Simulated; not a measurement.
Relaxed ZrSi2 (C49 type, space group Cmcm):

```
ZrSi2
1.0
    1.85222    -7.39608     0.00000
    1.85222     7.39608     0.00000
    0.00000     0.00000     3.67894
Si Zr
4 2
Direct
  0.94684   0.05316   0.75000
  0.05316   0.94684   0.25000
  0.24979   0.75021   0.75000
  0.75021   0.24979   0.25000
  0.60537   0.39463   0.75000
  0.39463   0.60537   0.25000
```

In this cell atom 4 (Si, nearest neighbour Si at 2.610 Å; its periodic images, 3.7 Å or more away, move with it) is moved by s along Cartesian [110], unit vector (0.707, 0.707, 0.000); all other atoms and the cell stay fixed.

These are PBE (plane waves to 420 eV, PAW, scalar-relativistic) values and carry that method's errors. k mesh 10×10×10 (Γ-centred), Fermi-Dirac smearing 0.05 eV. E stands for the smeared free energy. With partly filled bands, energies and forces of such displacements shift with the k mesh and the smearing. Relaxed ZrSi2 has the space group of a phase filed in the COD or a table of measured cells, and wasn't matched to it further. ZrSi2 is run without spin polarisation. ZrSi2 was relaxed with its symmetry unable to fall. ΔE is measured from the undisplaced structure.

Q: Predict the ΔE (meV/cell) at s (Å) = -0.208, -0.156, -0.104, -0.052, 0.052, 0.104, 0.208, 0.260.

A: 
```json
[
 {"s (Å)": "-0.208", "ΔE (meV/cell)": "151"},
 {"s (Å)": "-0.156", "ΔE (meV/cell)": "83"},
 {"s (Å)": "-0.104", "ΔE (meV/cell)": "36"},
 {"s (Å)": "-0.052", "ΔE (meV/cell)": "9"},
 {"s (Å)": "0.052", "ΔE (meV/cell)": "9"},
 {"s (Å)": "0.104", "ΔE (meV/cell)": "34"},
 {"s (Å)": "0.208", "ΔE (meV/cell)": "130"},
 {"s (Å)": "0.260", "ΔE (meV/cell)": "199"}
]
```

(A displaced cell: forces are minus the slopes of the energy, force constants its curvatures, and phonons follow from these.)
